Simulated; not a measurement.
SrGa$_{2}$ in space group P6/mmm (No. 191; Sr on 1a, Ga on 2d) at seven volumes, the unnamed program at the PBE level (PAW), shape and atoms relaxed at each. One row is withheld.

| V (Å³/atom) | P (GPa) |
|---|---|
| 23.970 | 4.60 |
| 24.760 | 2.82 |
| 25.551 | 1.30 |
| 26.341 | 0.00 |
| 27.131 | ? |
| 27.921 | -2.05 |
| 28.712 | -2.85 |

Problem. Fit the shown pressures and predict the withheld one.

Solution. P = (3/2)B₀(x^(7/2) − x^(5/2))[1 + (3/4)(B′ − 4)(x − 1)] with x = (V₀/V)^(2/3). Least squares on the six rows gives V₀ = 26.343 Å³/atom, B₀ = 39.8 GPa, B′ = 4.28. At V = 27.131, x = 0.9805 and P = -1.10 GPa. The run itself gave -1.11 GPa.

The first step of the workflow began from a Materials Project structure, measured or hypothetical; the Crystallography Open Database copy checked does not list it. Whether it is the stable phase at ambient conditions was not checked. The PBE relaxation kept the symmetry of its start; of distortions, only those at the zone centre were tested.

Potentials: the later of the program's two PAW sets.
